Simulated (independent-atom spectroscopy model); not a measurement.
Simulated ion backscattering from a thin film (Rutherford cross sections with L'Ecuyer screening, mean atomic weights, no energy loss or resonances); ideal resolution, and atoms about as light as the ion give no peak. Conditions: 1 MeV ⁴He ions, scattering angle 160°.

Question: Which composition gives this spectrum?

```
energy (keV)  relative intensity
         525                 7.1
         922               100.0
```

In this model the signal per atom, relative to the largest, is 0.0238 for the peak at 525, 1.00 for the peak at 922.

A. Mg₂Ir₃
B. MgIr₂
C. Mg₂Ir
D. Mg₃Ir

Answer: D. Assignments: 525 Mg, 922 Ir. Intensity over signal per atom gives Mg 7.1/0.0238 ≈ 300, Ir 100.0/1.00 ≈ 100, in the ratio 3 : 1.
